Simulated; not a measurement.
SrAg5 in space group P6/mmm (No. 191; Ag on 3g, Sr on 1a, Ag on 2c) under volume change, the unnamed program at the PBE level (PAW), shape and atoms relaxed at each volume.

```
V (Å³/atom)  E − E(relaxed) (meV/atom)  P (GPa)
-----------  -------------------------  -------
20.307                            41.7     7.35
20.977                            17.3     4.42
21.646                             4.0     1.99
22.316                             0.0     0.00
22.985                             3.5    -1.63
23.655                            13.3    -3.01
24.324                            28.3    -4.16
```

### Question
What does a third-order Birch–Murnaghan fit give for V₀, B₀ and B′?

### Answer
V₀ = 22.32 Å³/atom, B₀ = 60.5 GPa, B′ = 5.3.

The workflow started from an entry of the Crystallography Open Database (COD). Its standing as an ambient phase is unchecked. Symmetry was held in the PBE relaxation; whether a distortion lowers the energy is not shown. The run is not spin-polarised.

Potentials: the later of the program's two PAW sets.
